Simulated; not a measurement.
AgI:
```yaml
crystal:
  lattice:
    - [0.00000, 3.22502, 3.22502]
    - [3.22502, 0.00000, 3.22502]
    - [3.22502, 3.22502, 0.00000]
  atoms:
    - { symbol: Ag, position: [0.00000, 0.00000, 0.00000] }
    - { symbol: I, position: [0.25000, 0.25000, 0.25000] }
```

Relaxed with PBEsol. Special points in fractions of this cell's reciprocal vectors: Γ (0.000, 0.000, 0.000); X (0.500, 0.000, 0.500); U (0.625, 0.250, 0.625); K (0.375, 0.375, 0.750); L (0.500, 0.500, 0.500); W (0.500, 0.250, 0.750).

Question: List the band energies nearest the valence-band maximum at these points for the unnamed program at the PBEsol level (PAW).

Answer: In eV from the valence-band maximum; about four levels below and three above (degenerate sets whole), none deeper than 8.9 eV; points with the same levels are listed once.

| k | below | above |
|---|---|---|
| Γ | -3.17 -3.17 0.00 0.00 0.00 | 1.20 5.65 5.65 5.65 |
| X | -3.05 -2.70 -1.87 -1.87 | 3.43 3.76 8.43 |
| U | -3.14 -2.88 -2.10 -1.49 | 3.82 4.93 7.58 |
| L | -3.14 -3.14 -3.02 -0.76 -0.76 | 2.64 6.15 6.15 |
| W | -2.94 -2.83 -2.26 -1.71 | 4.76 5.09 6.29 |

Space group F-43m (zinc blende). The PBEsol relaxation kept the symmetry of its start. No spin polarisation was allowed. Scalar-relativistic: spin–orbit coupling is off unless named, which matters more the heavier the elements.

Potentials: the earlier of the program's two PAW sets. The files were generated under PBE; for other functionals the program regenerates the frozen cores, and for LDA and PBEsol the local potential too.
